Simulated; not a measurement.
Input and command of a calculation (plane waves; scalar-relativistic PAW potentials unless the input names others):

```yaml
crystal:
  lattice:
    - [4.686188077, 0.0, 0.0]
    - [0.0, 4.686188077, 0.0]
    - [0.0, 0.0, 7.1901622332]
  atoms:
    - { symbol: Ca, position: [0.5, 0.0, 0.0] }
    - { symbol: Ca, position: [0.0, 0.5, 0.5] }
    - { symbol: Br, position: [0.0, 0.0, 0.25] }
    - { symbol: Br, position: [0.0, 0.0, 0.75] }
basis:
  ecutwfc: 420
kpoints:
  mp_grid: { grid: [1, 1, 1] }
hamiltonian:
  xc: pbe
scf:
  occupations: { method: gaussian, width: 0.1 }
  max_iter: 100
output:
  forces: true
  eigenvalues: true
  stress: true
```

```bash
dft run input.yaml --threads 1 --pin off --max-ram 2560MiB --backend cpu --events-out ev --progress --plain --runs-dir out
```

Abridged log:
```
Basis set: ecut = 420 eV, 3089 PW (Γ), exchange–correlation on 64×64×100 points (8 copies of the dense FFT grid, shifted against one another)
Bands: 21, of which v1, the nominal top of the filled ones, is band 17 counted from 1 (16 counted from 0)
Symmetry: 16 space group operations
k-points: 1
SCF iter   1: F=—  HF=-9205.936520 eV  |F-HF|=—  |Δ(HF+E_count)|=         —  Δρ=8.05e-3  dr2=2.25e-1  ethr=1.77e-3  ⟨swp⟩=11.0  Hψ=111  notcnv=0
SCF iter   2: F=—  HF=-9205.876460 eV  |F-HF|=—  |Δ(HF+E_count)|=   6.01e-2  Δρ=3.54e-3  dr2=4.52e-2  ethr=6.63e-4  ⟨swp⟩=4.0  Hψ=44  notcnv=0
SCF iter   3: F=—  HF=-9205.869727 eV  |F-HF|=—  |Δ(HF+E_count)|=   6.73e-3  Δρ=1.17e-3  dr2=3.11e-3  ethr=1.33e-4  ⟨swp⟩=2.0  Hψ=32  notcnv=0
SCF iter   4: F=—  HF=-9205.871007 eV  |F-HF|=—  |Δ(HF+E_count)|=   1.28e-3  Δρ=1.73e-4  dr2=7.24e-5  ethr=9.15e-6  ⟨swp⟩=2.0  Hψ=28  notcnv=0
SCF iter   5: F=—  HF=-9205.871012 eV  |F-HF|=—  |Δ(HF+E_count)|=   5.32e-6  Δρ=4.21e-5  dr2=3.99e-6  ethr=2.13e-7  ⟨swp⟩=2.0  Hψ=34  notcnv=0
SCF iter   6: F=—  HF=-9205.871016 eV  |F-HF|=—  |Δ(HF+E_count)|=   3.34e-6  Δρ=1.01e-5  dr2=3.00e-7  ethr=1.17e-8  ⟨swp⟩=2.0  Hψ=28  notcnv=0
SCF iter   7: F=-9205.871016 eV  HF=-9205.871016 eV  |F-HF|=1.11e-8  |Δ(HF+E_count)|=   2.84e-7  Δρ=2.59e-6  dr2=1.80e-8  ethr=2.94e-10  ⟨swp⟩=8.0  Hψ=106  notcnv=0
SCF 1 converged in 7 iterations: F = -9205.871016 eV  dr2 = 1.80e-8
SCF converged after 7 iterations
Free energy (F): -9205.871016 eV
Harris-Foulkes:  -9205.871016 eV  (|F-HF|=1.11e-8)
Internal energy: -9205.871016 eV  (E = F + TS)
E sigma→0 (E₀):  -9205.871016 eV
Fermi energy:    4.329450 eV
--- Forces (eV/Å), atoms counted from 1 ---
  atom   1  Ca     0.00000000     0.00000000     0.00000000
  atom   2  Ca     0.00000000     0.00000000     0.00000000
  atom   3  Br     0.00000000     0.00000000     0.00000000
  atom   4  Br     0.00000000     0.00000000     0.00000000
--- Stress (GPa, compression-positive) ---
        2.121943       0.000000       0.000000
        0.000000       2.121943       0.000000
        0.000000       0.000000       0.064609
  P = ⅓ Tr σ = 1.4362 GPa (14.362 kbar)
```

Task: Find the fault.

Result: The fault is one k-point for a small cell (kpoints.mp_grid.grid: [10, 10, 6] → [1, 1, 1], the first being the value of the sound run). Setting it back cures it. The run converged all the same, with an energy at zero smearing 208 meV/atom below the reference's, pressure 1.44 GPa, largest force 0.000 eV/Å, gap on the mesh 1.98 eV, so convergence alone doesn't show that an input is right. A reference run on usual settings, whose relaxation ended at this geometry, converged, and the end of its own relaxation has pressure 0.02 GPa, largest force 0.000 eV/Å, no gap on the mesh.

It took 0.71 s on 1 thread of Arm Neoverse V1, on a shared host, peak memory 0.28 GiB.